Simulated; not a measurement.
K₂Te₂Pd:
```
K2Te2Pd
1.0
   -1.99546     3.88065     5.12636
    1.99546    -3.88065     5.12636
    1.99546     3.88065    -5.12636
K Te Pd
2 2 1
Direct
  0.29744   0.79744   0.50000
  0.70256   0.20256   0.50000
  0.77762   0.50000   0.27762
  0.22238   0.50000   0.72238
  0.00000   0.00000   0.00000
```

Relaxed with PBEsol. Special points in fractions of this cell's reciprocal vectors: Γ (0.000, 0.000, 0.000); X (0.500, 0.500, -0.500); F2 (0.288, 0.712, -0.288); Σ0 (-0.288, 0.288, 0.288); Y0 (0.393, -0.393, 0.393); U0 (0.607, 0.393, -0.393); R (0.000, 0.500, 0.000); W (0.250, 0.250, 0.250); S (0.500, 0.000, 0.000); T (0.000, 0.000, 0.500).

Problem. List the band energies nearest the valence-band maximum at these points for PBEsol in a plane-wave PAW code.

Solution. In eV from the valence-band maximum; about four levels below and three above (degenerate sets whole), none deeper than 8.9 eV; points with the same levels are listed once.

| k | below | above |
|---|---|---|
| Γ | -1.61 -0.76 -0.49 0.00 | 1.96 2.05 2.08 |
| X | -1.85 -0.71 -0.30 -0.11 | 2.23 3.50 3.69 |
| F2 | -2.20 -1.71 -1.05 -0.73 | 2.01 2.49 2.52 |
| Y0 | -1.87 -0.69 -0.51 -0.40 | 2.13 3.39 3.74 |
| R | -2.16 -1.73 -1.13 -0.43 | 1.98 2.15 2.46 |
| W | -2.16 -1.72 -1.16 -0.38 | 0.94 2.29 3.48 |
| S | -1.49 -1.44 -0.67 -0.67 | 1.96 3.17 3.52 |
| T | -2.17 -1.71 -1.18 -0.41 | 0.94 2.40 3.52 |

Space group Immm. The workflow started from a Materials Project entry (that database holds measured and hypothetical structures alike); the Crystallography Open Database copy checked does not list it. Its standing as an ambient phase is unchecked. Symmetry was held in the PBEsol relaxation; whether a distortion lowers the energy is not shown. No spin polarisation was allowed. Scalar-relativistic: spin–orbit coupling is off unless named, which matters more the heavier the elements.

Potentials: the later of the program's two PAW sets.
